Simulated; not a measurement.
## Tl₂Hg₂PdCl₄F₄: Quadrupolar parameters

The cell is a COD entry, relaxed with PBE at fixed cell and then changed (all 4 Cl of one site replaced by F, ions relaxed).

Space group C2/m (No. 12); a = 11.3580, b = 6.7280, c = 9.7520 Å, β = 109.32°.

| site | Wyckoff | site symmetry | x | y | z |
| --- | --- | --- | --- | --- | --- |
| Tl | 4i | m | 0.3529 | 0.0000 | 0.1055 |
| Hg | 4i | m | 0.1206 | 0.0000 | 0.3782 |
| Pd | 2a | 2/m | 0.0000 | 0.0000 | 0.0000 |
| Cl6 | 4i | m | 0.9046 | 0.0000 | 0.3000 |
| Cl8 | 4i | m | 0.3360 | 0.0000 | 0.4686 |
| F | 8j | 1 | 0.6318 | 0.2945 | 0.0797 |

One atom of each set is listed; the run and its k-mesh use a cell of 13 atoms with edges of 6.60, 6.60, 9.75 Å.

Computed with an electronic-structure code: DFT, PBE, plane waves and PAW, scalar-relativistic, 420 eV cutoff, Γ-centred 4×4×3 k-points, Fermi–Dirac smearing 0.02 eV.

V_zz is the principal component of the electric field gradient with the largest magnitude, η = (V_xx − V_yy)/V_zz and C_Q = eQV_zz/h.

²⁰¹Hg: I = 3/2, Q = 387.0 mb; ¹⁰⁵Pd: I = 5/2, Q = 660.0 mb; ³⁷Cl: I = 3/2, Q = -63.93 mb. Nuclear quadrupole moments: year-2017 set (Pyykkö).

Q: Give the quadrupolar parameters of the distinct sites.

A: 

| site | atoms | first shell | V_zz (10²¹ V/m²) | η | C_Q (MHz) |
| --- | --- | --- | --- | --- | --- |
| Tl | 2 | 4 F at 2.72–2.80 Å, 4 Cl at 3.61–4.07 Å; also 3 Pd at 3.79–4.04 Å, 2 F at 3.81 Å, 3 Tl at 4.22–4.47 Å, 1 Cl at 4.47 Å | 5.61 | 0.00 | – |
| Hg | 2 | 2 Cl at 2.31–2.32 Å, angle 177°; also 1 Cl at 3.24 Å, 2 F at 3.26 Å | -50.5 | 0.18 | -472 |
| Pd | 1 | 4 F at 2.00 Å | -27.0 | 0.03 | -430 |
| Cl6 | 2 | 1 Hg at 2.32 Å; also 1 Hg at 3.24 Å | 25.1 | 0.08 | -38.8 |
| Cl8 | 2 | 1 Hg at 2.31 Å | 25.6 | 0.02 | -39.6 |
| F | 4 | 1 Pd at 2.00 Å; also 2 Tl at 2.72–2.80 Å, 1 Hg at 3.26 Å | 13.95 | 0.05 | – |

At Cl6 and Cl8 V_zz points along its bond to Hg (within 2°) in each case. At Hg V_zz points along the line of its two bonds (within 1°). At F V_zz points along its bond to Pd (within 3°).

Tl, F have no stable isotope with a ground-state quadrupole moment in the table, so no C_Q is given.

Spin–orbit coupling is left out, which by the program's warning shifts gradients at and beside Hg and Tl by some per cent, and by up to a factor of two. With these PAW files V_zz is typically within 2 to 3 % of all-electron values, but misses above 10 % occur on Pd.

The relaxation (13 steps) took 4.5 min of wall time (4.5 min of CPU time) and 0.87 GiB at its peak, on 1 thread of Arm Neoverse V2 (aarch64; 8 cores open to the job, memory cap 3.0 GiB, no GPU), a shared host with a load of 0.5 a core.
